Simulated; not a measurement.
# What a change of settings does to a run on LaS

The cell comes from COD entry 1539531, which wasn't checked; take it as a given geometry. The listed cell was then made from it by scaling, straining or moving an atom.

First run: DFT, r2SCAN, PAW with the program's default frozen-core files, scalar-relativistic.

Command: `dft run input.yaml --threads 1 --pin off --max-ram 2048MiB --backend cpu --events-out ev --progress --plain --runs-dir out` The run took 2.4 min on 1 thread of Arm Neoverse V1, on a shared host.

```yaml
crystal:
  lattice:
    - [0.0, 2.927, 2.927]
    - [2.927, 0.0, 2.927]
    - [2.927, 2.927, 0.0]
  atoms:
    - { symbol: La, position: [-0.00783269, 0.00993883, 0.00197323] }
    - { symbol: S, position: [0.50142975, 0.51018614, 0.49437457] }
kpoints:
  mp_grid: { grid: [7, 7, 7] }
scf:
  occupations: { method: fermi_dirac, width: 0.02 }
hamiltonian:
  xc: r2scan
  pseudopotentials: { kind: paw }
output:
  forces: true
  stress: true
  efg: { contact_densities: true }
relax:
  f_tol: 0.01
  max_steps: 80
  cell: {}
```

Result: converged; relaxed volume 25.545 Å³/atom; 30 SCF iterations in all.

Spin–orbit coupling is left out, though it moves levels of the heavy atoms by tenths of an eV or more.

The input is then changed:

```diff
@@ -18,7 +18,13 @@
   stress: true
   efg: { contact_densities: true }
+  write_density: true
+  write_potential: true
+  elf: true
+  volumetric_format: npy
 relax:
   f_tol: 0.01
   max_steps: 80
   cell: {}
+basis:
+  ecutwfc: "250 eV"
```

(1) Predict the outcome of the changed run.

Results:

(1) It converged; energy at zero smearing +181.9 meV/atom from the first run; relaxed volume 25.558 Å³/atom; 49 SCF iterations in all.
